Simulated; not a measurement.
PtW (rock salt, space group No. 225) at seven volumes, PBEsol in a plane-wave PAW code, scaled uniformly. One row is withheld.

```csv
V (Å³/atom),P (GPa)
16.009,28.45
16.536,?
17.064,7.95
17.592,0.01
18.120,-6.70
18.648,-12.36
19.175,-17.13
```

**Question.** Fit the shown pressures and predict the withheld one.

**Answer.** P = (3/2)B₀(x^(7/2) − x^(5/2))[1 + (3/4)(B′ − 4)(x − 1)] with x = (V₀/V)^(2/3). Least squares on the six rows gives V₀ = 17.593 Å³/atom, B₀ = 243 GPa, B′ = 4.61. At V = 16.536, x = 1.0422 and P = 17.37 GPa. The run itself gave 17.34 GPa.

Space group Fm-3m (rock salt). The start of the workflow was typed in or built on a structure type; neither database checked (COD, Materials Project) lists it. Whether it is the stable phase at ambient conditions was not checked. Symmetry was held in the PBEsol relaxation; of distortions, only those at the zone centre were tested. The run is not spin-polarised. Its formation energy is positive at this level, so the cell may be metastable or incomplete. Scalar-relativistic: spin–orbit coupling is off unless named, which matters more the heavier the elements.

Potentials: the earlier of the program's two PAW sets. The files were generated under PBE; for other functionals the program regenerates the frozen cores, and for LDA and PBEsol the local potential too.
